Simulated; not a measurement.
Si in space group Cmcm (No. 63; Si on 8f, Si on 8f, Si on 8f), PBEsol in a plane-wave PAW code. The conduction-band minimum lies on the Γ–Y line, 76 % of the way from Γ, with 2 equivalent valleys. Second derivatives d²E/dk² of the lowest band at one valley (eV·Å²), along Cartesian directions:

```
direction  d²E/dk²
---------  -------
[100]        57.27
[010]        23.64
[001]        3.242
[110]        40.48
[101]        30.27
[011]        13.45
```

Find the principal effective masses, the density-of-states mass and the conductivity mass.

Off-diagonal terms follow from H_xy = H[110] − (H_xx + H_yy)/2, and m*/mₑ = 7.620 eV·Å² over each eigenvalue: 0.13, 0.32, 2.4. One valley's DOS mass (m₁m₂m₃)^(1/3) = 0.47, conductivity mass 3/(Σ 1/mᵢ) = 0.27 mₑ.

What effective density of states Nc follows at 300 K for parabolic valleys?

Nc = 2.509e19 × 2 × (0.47)^(3/2) ≈ 1.6e19 cm⁻³.

With the computed static dielectric constant 13.1 (mean of the diagonal), estimate a hydrogenic donor's binding energy and radius.

E = 13.606 eV × 0.27/13.1² ≈ 21 meV; a = 0.529 Å × ε/m* ≈ 26 Å. Semilocal masses tend to be too small where the gap is.

The workflow started from a Materials Project entry (that database holds measured and hypothetical structures alike); the Crystallography Open Database copy checked does not list it. It is not the phase usual at ambient conditions (space group No. 227). The PBEsol relaxation kept the symmetry of its start; whether a distortion lowers the energy is not shown.

Potentials: the later of the program's two PAW sets.
